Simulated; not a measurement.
# Property card for AlPt₃C

AlPt₃C:
Space group Pm-3m (No. 221); a = b = c = 4.177 Å, α = β = γ = 90.00°

| atom | site | symmetry | x | y | z |
|---|---|---|---|---|---|
| Al | 1a | m-3m | 0.0000 | 0.0000 | 0.0000 |
| Pt | 3c | 4/mm.m | 0.0000 | 0.5000 | 0.5000 |
| C | 1b | m-3m | 0.5000 | 0.5000 | 0.5000 |

Space group Pm-3m (No. 221), anti-perovskite; conventional cell a = 4.1769 Å, b = 4.1769 Å, c = 4.1769 Å, α = 90.00°, β = 90.00°, γ = 90.00°.

Method: PBE in a plane-wave PAW code. Structure relaxed to zero pressure with the same functional. Other levels are named where they apply.

**Cell and energy**

* **Volume per atom**: 14.57 Å³
* **Density**: 14.22 g/cm³
* **Formation energy from the elements (no fitted shifts)**: 199 meV/atom

**Electronic structure**

Electronic character: metallic (no gap)
Density of states at the Fermi level: 0.59 states/eV per atom (mean over ±0.08 eV)
Gap with spin–orbit coupling: none (metallic)

**Mechanics**

- Bulk modulus (Birch–Murnaghan fit) = 206 GPa
- Pressure derivative B′ = 4.9

The start of the workflow was typed in or built on a structure type; neither database checked (COD, Materials Project) lists it. Whether it is the stable phase at ambient conditions was not checked. Symmetry was held in the PBE relaxation; its stability against distortions is not shown here. No spin polarisation was allowed. Its formation energy is positive at this level, so the cell may be metastable or incomplete. The references are the lowest solids computed at this level, not always the standard phases. Spin–orbit coupling is left out wherever it is not named.

Potentials: the earlier of the program's two PAW sets.
